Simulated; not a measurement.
CmCl3 (ReO3-type structure)

The computed numbers are results of PBE+U (U_eff = 4 eV on Cm 5f), scalar-relativistic (collinear spin) in a plane-wave PAW code at 420 eV, Γ-centred 4×4×4 mesh, 0.05 eV Gaussian smearing; PAW files: the program's generated set soft_2.

```
CELL_PARAMETERS angstrom
5.44759 0.00000 0.00000
0.00000 5.44759 0.00000
0.00000 0.00000 5.44759
ATOMIC_POSITIONS crystal
Cm 0.00000 0.00000 0.00000
Cl 0.50000 0.00000 0.00000
Cl 0.00000 0.00000 0.50000
Cl 0.00000 0.50000 0.00000
```

This is a trial structure; measured cells of the compound in the Crystallography Open Database are in space group P63/m. The ideal cubic cell shuts out tilts of the octahedra, which such structures often take.

Magnetic state: ferromagnetic, site spin moments Cm 6.71 μB.

The run above is the reference. The same cell was run again with other input settings; several of them aren't fit for production, so the rows show the settings' effect and aren't properties of the material.

| keys changed | outcome | ΔE (meV/atom) | P (GPa) | gap on the mesh (eV) | cell moment (μB) | largest force component (eV/Å) | SCF iterations | rough core-seconds | new warnings |
| --- | --- | --- | --- | --- | --- | --- | --- | --- | --- |
| none (reference) | converged | 0.0 | 0.0 | 4.14 | 7.00 | 0.000 | – | – | – |
| basis.ecutwfc: 420 → "350 eV" | converged | 5.9 | 0.0 | 4.14 | 7.00 | 0.000 | 10 | 8 | cutoff below recommended |
| hamiltonian.hubbard: {"sites": [{"species": "Cm", "l": "f", "u_eff": 4.0}]} → {"sites": [{"species": "Cm", "l": "f", "u_eff": 1.0}], "double_counting": "fll"}; scf.algorithm: "direct_min" | converged | – | -0.3 | 3.09 | 7.00 | 0.000 | 11 | 40 | – |
| basis.ecutrho_ratio: 4 → 8; scf.algorithm: "direct_min" | converged | 0.0 | 0.0 | 4.14 | 7.00 | 0.000 | 9 | 40 | – |
| scf.occupations.width: 0.05 → null; scf.occupations.method: "gaussian" → "tetrahedron" | converged | 0.0 | 0.0 | 4.14 | 7.00 | 0.000 | 12 | 12 | band table not solved further; tetrahedron derivatives may miss energy slope |

These changes also left energy (to 0.1 meV/atom), pressure, gap, moment and forces as in the reference: scf.mixing.algorithm: "broyden"; scf.mixing.beta: 0.1; scf.mixing.ndim: 2; scf.mixing.preconditioner: "kerker" | basis.ecutrho_ratio: 4 → 12; scf.occupations.width: 0.05 → 0.001.

ΔE is the energy with the smearing extrapolated to zero. It is left out where the change alters the Hamiltonian or the spin treatment. The varied runs start from atomic densities (corrected by the program's trained start where that serves), with the default search for lower states unless a row changes it, while the reference went on from a saved state, so a magnet may end in another state whatever the setting.

Q: What happens with these changes: kpoints.mp_grid.shift: [0.5, 0.5, 0.5]; scf.convergence.dr2_threshold: 1e-09?

A: outcome converged, ΔE (meV/atom) -2.4, P (GPa) 0.0, gap on the mesh (eV) 4.51, cell moment (μB) 7.00, largest force component (eV/Å) 0.000, SCF iterations 11, rough core-seconds 6, new warnings stress scf threshold loose.

1 further run (cut off, refused for memory, with changed atoms or starts, or in doubt) is left out.

Of the reference: Spin–orbit coupling, which matters for such heavy elements, is left out. The run wasn't fully tested for a lower electronic state. The program warned that the potential is rough where the density is thin (voids or gaps), so long spacings are poorly fixed. Site moments are of spin, integrated over atomic spheres.
